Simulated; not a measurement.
**SnP5: balancing the decomposition**

Method: DFT PBE, scalar-relativistic, plane waves, PAW. Settings: cutoff 420 eV, Γ-centred meshes spaced at most about 0.3 Å⁻¹, and about 0.25 Å⁻¹ or finer for metals (2π included), Gaussian smearing. No spin polarisation.

The zero of energy is the elements' standard structures at the same level; no fitted shifts are applied. The references include grey tin and black phosphorus.

These are static total energies at zero pressure. In SnP5 P4/mmm an odd number of electrons in the primitive cell allows no gap without spin; a larger cell or a magnetic state could open one. The reference form of P is held partly by dispersion forces, which this level lacks.

A trial structure of SnP5 (reached from: random cell; relaxed: space group P4/mmm (No. 123), a = 5.631 Å, c = 5.153 Å) has a formation energy of 0.487 eV/atom. It holds P–P nets (shortest 2.28 Å). At its composition the lowest mixture among the elements and 3 reference phases computed alike (others may be missing) consists of these:

```tsv
phase	source	ΔE_f (eV/atom)
P (solid)	element	-0.001
SnP3 (R-3m)	COD	-0.040
```

The lowest database cell of P (-0.001) lies slightly below the reference, hence the non-zero entry.

Question: Write the balanced decomposition and find its energy per atom, per formula unit and per mole of formula units.

Answer: Balancing Sn and P gives SnP5 → 2 P + SnP3. The left side holds 6 atoms, and the products take 2/6 (P) and 4/6 (SnP3) of them. The mixture therefore lies at 2/6 × (-0.001) + 4/6 × (-0.040) = -0.027 eV/atom. The reaction energy is -0.027 − (0.487) = -0.514 eV/atom. Times 6 atoms that is -3.084 eV per SnP5, and times 96.485 it is -298 kJ per mole of SnP5. Decomposition is downhill, so the trial structure is unstable against this mixture.
